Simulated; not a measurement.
AlAs (wurtzite, space group No. 186), plane-wave PAW PBEsol. The conduction-band minimum lies on the L–M line, 26 % of the way from L, with 6 equivalent valleys. Second derivatives d²E/dk² of the lowest band at one valley (eV·Å²), along Cartesian directions:

```json
[
 {"direction": "[100]", "d²E/dk²": "34.52"},
 {"direction": "[010]", "d²E/dk²": "2.462"},
 {"direction": "[001]", "d²E/dk²": "40.77"},
 {"direction": "[110]", "d²E/dk²": "18.52"},
 {"direction": "[101]", "d²E/dk²": "37.70"},
 {"direction": "[011]", "d²E/dk²": "21.61"}
]
```

Question: Find the principal effective masses, the density-of-states mass and the conductivity mass.

Answer: Off-diagonal terms follow from H_xy = H[110] − (H_xx + H_yy)/2, and m*/mₑ = 7.620 eV·Å² over each eigenvalue: 0.19, 0.22, 3.1. One valley's DOS mass (m₁m₂m₃)^(1/3) = 0.50, conductivity mass 3/(Σ 1/mᵢ) = 0.29 mₑ.

Question: What effective density of states Nc follows at 300 K for parabolic valleys?

Answer: Nc = 2.509e19 × 6 × (0.50)^(3/2) ≈ 5.3e19 cm⁻³.

Space group P6_3mc (wurtzite). The workflow started from a Materials Project entry (that database holds measured and hypothetical structures alike); the Crystallography Open Database copy checked does not list it. It is not the phase usual at ambient conditions (space group No. 216). The PBEsol relaxation kept the symmetry of its start; its stability against distortions is not shown here. Scalar-relativistic: spin–orbit coupling is off unless named, which matters more the heavier the elements.

Potentials: the later of the program's two PAW sets.

Edges and masses are those of Kohn–Sham bands, whose gap is no quasiparticle gap.
